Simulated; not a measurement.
The cell whose phonons are given is a generated cell of Zn: the first start was made by placing the elements on the sites of a structure type, and the end was not matched to a known phase here, so it may be hypothetical. Known forms of Zn include space group No. 194.

Phonons of a relaxed structure of Zn by density-functional perturbation theory (low response-accuracy setting, no LO–TO term) at Γ and zone-boundary points with q components 0 or ½ of the primitive reciprocal vectors. The numbers are results of r2SCAN (plane waves to 500 eV, PAW, scalar-relativistic), not measurements. Γ-centred k-mesh 16×16×16, Fermi–Dirac smearing 0.05 eV. The values are rounded to 5 cm⁻¹; in metals and narrow-gap cells they move by 10 % and more with mesh and smearing.

```xyz
2
Lattice="-2.5811 2.5811 1.2336 2.5811 -2.5811 1.2336 2.5811 2.5811 -1.2336" Properties=species:S:1:pos:R:3 pbc="T T T"
Zn     0.0000     2.5811     0.6168
Zn     0.0000     0.0000     0.0000
```

Space group I4₁/amd (No. 141), AFLOW prototype A_tI4_141_a (A5, as in Sn).

```
q            wavenumbers (cm⁻¹; i marks imaginary)
-----------  -------------------------------------
Γ                            20i, 0 (×3), 140 (×2)
N (½, 0, 0)            70i, 75 (×2), 125, 235, 245
X (½, ½, 0)                     60i (×2), 105 (×4)
M (½, ½, ½)           40i (×2), 25i (×2), 165 (×2)
```

It is dynamically unstable: imaginary modes at Γ (20i cm⁻¹), N (½, 0, 0) (70i cm⁻¹), X (½, ½, 0) (60i cm⁻¹), M (½, ½, ½) (40i cm⁻¹).

No spin polarisation in the result.
